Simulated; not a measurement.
Theory: DFT PBEsol, scalar-relativistic, plane waves, PAW.

Plane waves to 420 eV, a k mesh through Γ of 12×12×14 on the computed 4-atom cell and Gaussian smearing (0.10 eV); no spin polarisation.

Structure with the computed forces (eV/Å) in the last three columns:

```xyz
4
Lattice="1.9194 -4.5326 0.0000 1.9194 4.5326 0.0000 0.0000 0.0000 3.2634" Properties=species:S:1:pos:R:3:forces:R:3 pbc="T T T" pressure_GPa=25.56
Be    1.9194   -3.2635    2.4475    0.0000    0.6980    0.0000
Be    1.9194    3.2635    0.8158    0.0000   -0.6980    0.0000
Ge    1.9194   -0.5802    2.4475    0.0000  -10.2400    0.0000
Ge    1.9194    0.5802    0.8158    0.0000   10.2400    0.0000
```

Stress tensor (GPa, compression positive):

```
-2.75  0.00  0.00
 0.00 19.72  0.00
 0.00  0.00 59.71
```

Time and hardware: the PBEsol single point behind this (4 atoms in its input) took 28 s of wall time on one thread (processor not recorded). The program was a development build.
